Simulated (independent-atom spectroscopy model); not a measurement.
Calculated: specular X-ray reflectivity by Parratt recursion with Névot-Croce roughness and Henke factors; no beam divergence or background; θ is the grazing angle of incidence, not 2θ. Photon energy 8047.8 eV (λ = 1.5406 Å).

**Question.** A film of Pd lies on InP (density 4.81 g/cm³, roughness 0.97 nm). What thickness, density and surface roughness give this curve?

(θ (°), log₁₀ R): (0.070, -0.01), (0.090, -0.02), (0.110, -0.02), (0.130, -0.02), (0.150, -0.03), (0.170, -0.03), (0.190, -0.04), (0.210, -0.04), (0.230, -0.05), (0.250, -0.05), (0.270, -0.06), (0.290, -0.07), (0.310, -0.08), (0.330, -0.09), (0.350, -0.10), (0.370, -0.11), (0.390, -0.14), (0.410, -0.17), (0.430, -0.23), (0.450, -0.37), (0.470, -0.58), (0.490, -0.83), (0.510, -0.93), (0.530, -1.09), (0.550, -1.35), (0.570, -1.28), (0.590, -1.42), (0.610, -1.74), (0.630, -1.65), (0.650, -1.62), (0.670, -1.89), (0.690, -2.14), (0.710, -1.95), (0.730, -1.94), (0.750, -2.23), (0.770, -2.49), (0.790, -2.28), (0.810, -2.22), (0.830, -2.45), (0.850, -2.81)

**Answer.** The curve was made with thickness 42.7 nm, density 11.12 g/cm³ and roughness 0.85 nm. In a fit the fringe spacing fixes the thickness, the fringe contrast, and the critical angle where the film's is the higher one, the density, and the decay at high angle the roughness.
